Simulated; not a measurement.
CdGeAs2 (chalcopyrite)

```yaml
crystal:
  lattice:
    - [-2.99061, 2.99061, 5.64915]
    - [2.99061, -2.99061, 5.64915]
    - [2.99061, 2.99061, -5.64915]
  atoms:
    - { symbol: Cd, position: [0.75000, 0.25000, 0.50000] }
    - { symbol: Cd, position: [0.00000, 0.00000, 0.00000] }
    - { symbol: Ge, position: [0.25000, 0.75000, 0.50000] }
    - { symbol: Ge, position: [0.50000, 0.50000, 0.00000] }
    - { symbol: As, position: [0.15368, 0.12500, 0.52868] }
    - { symbol: As, position: [0.59632, 0.62500, 0.47132] }
    - { symbol: As, position: [0.37500, 0.84632, 0.97132] }
    - { symbol: As, position: [0.87500, 0.40368, 0.02868] }
```

The slice is a (001) plane (indices of the conventional cell) through the point (0.000, 0.000, 0.000) (fractional), spanned by u = [101] and v = [011] in vectors of this cell: u (5.98 Å) and v (5.98 Å, at 90° to u). It covers one period; positions are fractions (u, v).

Calculation: r2SCAN (plane waves to 500 eV, PAW, scalar-relativistic). k mesh 8×8×8. Near the nuclei the fields are pseudised (PAW); where an atom keeps semicore shells as valence, they peak there. CdGeAs2 was relaxed with its symmetry unable to fall. Relaxed CdGeAs2 has the space group of a phase filed in the COD or a table of measured cells, and wasn't matched to it further.

Three fields on this plane, each scaled to ten steps between its own extremes (0 low, 9 high; the total valence density on a logarithmic scale, the potential cut 8 eV below its top; x marks points blanked near nuclei; v = 0 in the bottom row):

Map A
```
|xxxx12100000001233433xxx|
|xxxx22100000012356654xxx|
|xxx3432100000135788753xx|
|x34565421000124689986421|
|235788631000124689985322|
|246899752100124678764211|
|136899853211234565532100|
|135788764322x34443211000|
|1235666544xxxxx432100000|
|012344444xxxxxxx21000000|
|001122233xxxxxxx21000000|
|00001112xxxxxxxxx2111000|
|000000012xxxxxxx33222110|
|000000012xxxxxxx44444321|
|1000001234xxxxx445666532|
|100011234443x22346788753|
|100123556543211235899863|
|211246787642100125799864|
|222358998642100013688753|
|x12468998642100012456543|
|xxx3578875310000012343xx|
|xxxx45665321000000122xxx|
|xxxx33433210000000121xxx|
|xxxxx221110000011122xxxx|
```

Map B
```
|xxxx03789999999998730xxx|
|xxxx04789999999998740xxx|
|xxx0267889999999887620xx|
|x00256778889998887765200|
|334667777788888777776643|
|777777666766667766677777|
|888877666543334566677888|
|999887664200x00246678899|
|9999877520xxxxx025778999|
|999988740xxxxxxx04688999|
|999998630xxxxxxx03689999|
|99999863xxxxxxxxx3689999|
|999998630xxxxxxx03689999|
|999988640xxxxxxx04788999|
|9999877520xxxxx025778999|
|999887664200x00246678899|
|888877666543334566677888|
|777777666776666766677777|
|334667777788888777776643|
|x00256778889998887765200|
|xxx0267889999999887620xx|
|xxxx04789999999998740xxx|
|xxxx03789999999998730xxx|
|xxxxx378999999999873xxxx|
```

Map C
```
|xxxx97532100001234579xxx|
|xxxx86542110012345579xxx|
|xxx9765432111234456679xx|
|x99776554322234556667789|
|777666655444445566666667|
|555666665555566666665555|
|345566666667777776655443|
|234456677788x98876554322|
|1234556789xxxxx976543211|
|012345678xxxxxxx86542110|
|001234679xxxxxxx87542100|
|00012457xxxxxxxxx7542100|
|000124578xxxxxxx97643210|
|001124568xxxxxxx87654321|
|1112345679xxxxx987655432|
|222345567889x88777665443|
|334455667777776666666554|
|555556666666555556666655|
|776666666554444455666677|
|x98776665543222345567799|
|xxx9766544321112345679xx|
|xxxx97554321001124568xxx|
|xxxx97543210000123579xxx|
|xxxxx753210000012357xxxx|
```

### Question
Assign the maps to these fields: density of the highest valence band (whole band, smooth part); valence electron density; electrostatic potential energy of an electron, from the cell's mean.

### Answer
A is the density of the highest valence band (whole band, smooth part); B is the electrostatic potential energy of an electron, from the cell's mean; C is the valence electron density.
